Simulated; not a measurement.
The relaxed structure here is a generated cell of Si2Ni: the first start was made by placing the elements on the sites of a structure type, and the end was not matched to a known phase here, so it may be hypothetical. Known forms of Si2Ni include space group No. 225.

The end point of a relaxation of Si$_{2}$Ni. Space group R3m (No. 160). Level of theory: r2SCAN (plane waves to 500 eV, PAW, scalar-relativistic).

```cif
data_Ni6Si12
_chemical_formula_sum 'Si12 Ni6'
_space_group_name_H-M_alt 'R3m :H'
_space_group_IT_number 160
_space_group_name_Hall 'R 3 -2"'
_cell_length_a 3.77612
_cell_length_b 3.77612
_cell_length_c 21.12460
_cell_angle_alpha 90.000
_cell_angle_beta 90.000
_cell_angle_gamma 120.000
loop_
_atom_site_label
_atom_site_type_symbol
_atom_site_symmetry_multiplicity
_atom_site_Wyckoff_symbol
_atom_site_fract_x
_atom_site_fract_y
_atom_site_fract_z
_atom_site_occupancy
Si1 Si 3 a 0.00000 0.00000 0.99519 1
Ni1 Ni 3 a 0.00000 0.00000 0.48611 1
Si2 Si 3 a 0.00000 0.00000 0.59340 1
Si3 Si 3 a 0.00000 0.00000 0.15832 1
Ni2 Ni 3 a 0.00000 0.00000 0.88588 1
Si4 Si 3 a 0.00000 0.00000 0.38110 1
```
(The calculation used a cell of 6 atoms; values per cell refer to that cell.)

Volume per atom: 14.49 Å³
Density: 4.39 g/cm³
Band gap: no gap (metallic)
Density of states at the Fermi level: about 0.35 states/eV/atom (0.05 eV Fermi–Dirac broadening, 14×14×14 k-mesh)
Shortest distances: Ni–Si 2.18 Å; Si–Si 2.45 Å; Ni–Ni 2.59 Å
k-mesh: 14×14×14

Band energies at high-symmetry points (eV from the Fermi level; labels of this space group; no spin-orbit coupling), from −5 eV up to 3.0 eV:

| point | energies |
|---|---|
| Γ | -4.75 -4.75 -3.85 -3.85 -3.19 -2.74 -2.74 -2.13 -2.13 -0.71 -0.39 -0.39 1.33 1.33 1.39 2.59 |
| T | -4.74 -4.74 -3.85 -3.85 -3.57 -2.76 -2.76 -2.23 -2.23 -1.85 -0.11 -0.11 1.01 1.01 2.32 |
| H2 | -4.68 -4.26 -4.11 -3.59 -3.12 -3.03 -2.63 -2.54 -2.22 -2.03 -1.91 -1.62 0.04 0.31 2.85 |
| H0 | -4.68 -4.26 -4.11 -3.59 -3.12 -3.03 -2.63 -2.54 -2.22 -2.03 -1.91 -1.62 0.04 0.31 2.85 |
| L | -4.26 -4.07 -3.68 -3.29 -3.25 -3.13 -2.32 -2.29 -2.26 -1.78 -1.75 -1.22 -0.59 1.94 2.39 |
| S0 | -4.80 -4.26 -4.07 -3.54 -3.14 -3.06 -2.69 -2.51 -2.19 -2.01 -1.92 -1.63 0.02 0.54 2.46 |
| S2 | -4.80 -4.26 -4.07 -3.54 -3.14 -3.06 -2.69 -2.51 -2.19 -2.01 -1.92 -1.63 0.02 0.54 2.46 |
| F | -4.72 -4.05 -3.95 -3.69 -3.45 -3.33 -2.88 -2.53 -2.41 -2.33 -2.11 -1.80 -1.01 -0.10 0.97 2.05 2.22 |

No spin polarisation in the result. A magnetic state may lie lower.

The run could not lose the symmetry of its start: the end is stationary, and may be a saddle point rather than a minimum.

It was reached from a 6-atom copy of a Fm-3m (No. 225) cell (AFLOW prototype AB2_cF12_225_a_c (C1, as in CaF2)) in which one Ni and one Si atom had swapped sites. It lies +0.25 eV/atom against the relaxed cell without the swap.
